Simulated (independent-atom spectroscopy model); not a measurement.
# Electron-excited X-ray lines of Th₇Co₃

Material: Th₇Co₃, density 11.82 g/cm³ (from a DFT-relaxed cell). Calculated thin-foil intensities (RBEB ionisation, xraylib yields and rates) for an ideal detector. Only a fixed set of main lines is modelled (Kα, Kβ; from Sc Lℓ, Lη, Lα, Lβ1-4,6,15, Lγ1-3; from Gd Mα and Mβ, which are rough), and Siegbahn partners within 80 eV are merged at their weighted mean. Lines under 0.5 % are left out.

Conditions: 200 keV beam, spectrum up to 10 keV.

```tsv
energy (keV)	assignment	relative intensity
0.678	Co Lℓ	1.7
0.776	Co Lα1,2	19.4
0.791	Co Lβ1	5.6
0.866	Co Lβ3,4	1.1
2.996	Th Mα1,2	100.0
3.147	Th Mβ	58.5
6.925	Co Kα1,2	23.4
7.649	Co Kβ1,3	3.2
```

Problem. How do the shares of the listed intensity compare with the atomic fractions?

Solution. Th: 74.5 % of the intensity, 70.0 % of the atoms; Co: 25.5 % of the intensity, 30.0 % of the atoms. Ionisation cross sections and fluorescence yields differ from line to line.
